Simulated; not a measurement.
## Is this Li3LaTe stable against decomposition?

Theory: DFT PBE, scalar-relativistic, plane waves, PAW. All cells share a 420 eV cutoff and Γ-centred k meshes spaced at most about 0.3 Å⁻¹ (about 0.25 or finer for metals, 2π included). No spin polarisation.

Formation energies are uncorrected and refer to the elements' standard structures at the same level.

These are static total energies at zero pressure. These runs have no spin–orbit coupling, which can matter for Te. In LaTe Fm-3m an odd number of electrons in the primitive cell allows no gap without spin; a larger cell or a magnetic state could open one. The reference form of Te is held partly by dispersion forces, which this level lacks.

The competitors are the elements and 7 reference phases of this chemical system (from databases or known types, among them La2Te3, La3Te4, LaTe, LaTe2, LaTe3), relaxed at the same level; some compounds that the Crystallography Open Database lists aren't among them, so the margin is a lower bound.

The candidate was reached from: CsInBr3 type (P4mm).

```yaml
crystal:
  lattice:
    - [4.35402, 0.00000, 0.00000]
    - [0.00000, 4.35402, 0.00000]
    - [0.00000, 0.00000, 6.39188]
  atoms:
    - { symbol: Li, position: [0.00000, 0.50000, 0.41312] }
    - { symbol: Li, position: [0.00000, 0.00000, 0.13196] }
    - { symbol: Li, position: [0.50000, 0.00000, 0.41312] }
    - { symbol: La, position: [0.50000, 0.50000, 0.90078] }
    - { symbol: Te, position: [0.00000, 0.00000, 0.70272] }
```

Problem. Where does it stand against these competitors?

Solution. Not stable. Its formation energy is -0.560 eV/atom. The lowest competing mixture at this composition is this:

```
phase      space group             source  share of atoms  ΔE_f (eV/atom)
   Li                -            element          0.6000         -0.0036
 LaTe  Fm-3m (No. 225)  Materials Project          0.4000          -1.589
```

The lowest database cell of Li (-0.0036) lies slightly below the reference, hence the non-zero entry.

The mixture lies at -0.638 eV/atom, and the candidate lies at least 78 meV/atom above it. The candidate matches no cell in the subsets of the Crystallography Open Database and the Materials Project at hand. Whether it is a true minimum wasn't tested by phonons.
